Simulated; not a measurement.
An input:

Input:
```yaml
crystal:
  lattice:
    - [4.402595833, 0.0, 0.0]
    - [0.0, 4.402595833, 0.0]
    - [0.0, 0.0, 4.402595833]
  atoms:
    - { symbol: Cs, position: [0.0, 0.0, 0.0] }
    - { symbol: I, position: [0.5, 0.5, 0.5] }
kpoints:
  mp_grid: { grid: [6, 6, 6] }
basis: { xc_grid: 2 }
hamiltonian:
  xc: lda
  pseudopotentials: { kind: paw }
scf:
  occupations: { method: gaussian, width: 0.01 }
relax:
  f_tol: 0.002
  max_steps: 60
  cell: { stress_tol: 0.004 }
output: { eigenvalues: true }
```

How many symmetry operations and irreducible k-points will the run report?

48 operations, 20 of 216 k-points.

With a cutoff of 420 eV, how many plane waves at Γ?

1743.

It took very roughly 8 core-seconds on shared server cores.

Space group Pm-3m (CsCl type). Symmetry was held in the LDA relaxation. Scalar-relativistic: spin–orbit coupling is off unless named, which matters more the heavier the elements.

Potentials: the later of the program's two PAW sets.

The program is a plane-wave DFT code.
